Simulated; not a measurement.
An input:

Input:
```yaml
crystal:
  lattice:
    - [-2.044958491, 2.044958491, 5.1053213278]
    - [2.044958491, -2.044958491, 5.1053213278]
    - [2.044958491, 2.044958491, -5.1053213278]
  atoms:
    - { symbol: Eu, position: [0.0, 0.0, 0.0] }
    - { symbol: Si, position: [0.6290922574, 0.6290922574, 0.0] }
    - { symbol: Si, position: [0.3709077426, 0.3709077426, 0.0] }
    - { symbol: Rh, position: [0.75, 0.25, 0.5] }
    - { symbol: Rh, position: [0.25, 0.75, 0.5] }
kpoints:
  mp_grid: { grid: [14, 14, 14] }
hamiltonian:
  xc: r2scan
  pseudopotentials: { kind: paw }
magnetization: { spin_polarized: true }
scf:
  occupations: { method: gaussian, width: 0.05 }
relax:
  f_tol: 0.01
  max_steps: 60
  cell: { stress_tol: 0.015 }
output: { eigenvalues: true, populations: true }
```

Question: How many symmetry operations and irreducible k-points will the run report?

Answer: 16 operations, 244 of 2744 k-points.

Question: With a cutoff of 500 eV, how many plane waves at Γ?

Answer: 2155.

It took very roughly 16 core-minutes on shared server cores.

Space group I4/mmm. The first step of the workflow began from a Materials Project structure, measured or hypothetical; the Crystallography Open Database copy checked does not list it. Whether it is the stable phase at ambient conditions was not checked. The cell was relaxed with r²SCAN under the symmetry of its start; whether a distortion lowers the energy is not shown. The run started spin-polarised, from site moments left out of the input above, and ended ferromagnetic, the only order run, not a proven ground state. The 4f shell is in the valence, and the state reached may lie above the lowest one. No Hubbard U is applied. Spin–orbit coupling is left out wherever it is not named.

Potentials: the later of the program's two PAW sets.

The program is a plane-wave DFT code.
